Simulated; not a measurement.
T-carbon, a low-density framework of C₄ tetrahedra and not diamond (space group Fd-3m, No. 227; C on 32e), at seven volumes, the unnamed program at the r²SCAN level (PAW), atoms relaxed at each in a fixed cubic cell. One row is withheld.

```tsv
V (Å³/atom)	P (GPa)	gap on the k-mesh (eV)
11.873	?	?
12.265	11.60	2.20
12.656	5.39	2.35
13.048	0.00	2.48
13.439	-4.66	2.54
13.830	-8.69	2.59
14.222	-12.17	2.64
```

Question: Fit the shown pressures and predict the withheld one.

Answer: Third-order Birch–Murnaghan: P = (3/2)B₀(x^(7/2) − x^(5/2))[1 + (3/4)(B′ − 4)(x − 1)] with x = (V₀/V)^(2/3). Least squares on the six rows gives V₀ = 13.048 Å³/atom, B₀ = 166.7 GPa, B′ = 3.83. At V = 11.873, x = 1.0649 and P = 18.84 GPa. The run itself gave 18.78 GPa.

Question: Do the same for the gap.

Answer: A parabola in y = ln(V/V₀) gives E_g = 2.46 + (3.3)y + (-15)y² eV; at y = -0.0944 that is 2.02 eV. The run gave 2.06 eV, so the parabola is slightly low outside its fitted range. The gap changes faster with volume below V₀ than above it; the edges may move to other bands or points, which these rows alone do not settle.

The start of the workflow was typed in or built on a structure type. Its sites differ from those of the usual phase in this space group: another stacking or structure type. The cell was relaxed with r²SCAN under the symmetry of its start; whether a distortion lowers the energy is not shown.

Potentials: the earlier of the program's two PAW sets. The files were generated under PBE; for other functionals the program regenerates the frozen cores, and for LDA and PBEsol the local potential too.
